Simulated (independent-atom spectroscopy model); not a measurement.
Calculated: angle-resolved photoelectron peak ratio of a uniform film on a substrate, with effective attenuation lengths from TPP-2M inelastic mean free paths (nominal band gaps) corrected for elastic scattering by the single-scattering albedo, Dirac-Hartree-Slater cross sections, magic-angle geometry in the dipole approximation. Angles are from the surface normal. Film Be (1.69 g/cm³) on SrTiO₃ (5.12 g/cm³), photon energy 1486.7 eV, peaks Be 1s (film) and O 1s (substrate).

Attenuation lengths: 3.11 nm for the film peak in the film, 2.30 nm for the substrate peak in the film and 1.58 nm in the substrate.

Q: The model is R = R∞·[1 − exp(−d/(L_f cos θ))]/exp(−d/(L_s cos θ)), with L_f and L_s the lengths of the film and substrate peaks in the film, and R∞ = 0.2926 the ratio of the two bulk signals. How thick is the film?

```
emission angle (°)  film/substrate ratio
                 0                0.0527
                10                0.0537
                20                0.0566
                30                0.0622
                40                0.0718
                45                0.0789
                50                0.0885
                55                 0.102
```

A: d = 0.49 nm. At normal emission 1 − exp(−d/L_f) = 0.146 and exp(−d/L_s) = 0.808, which gives R ≈ 0.0527.
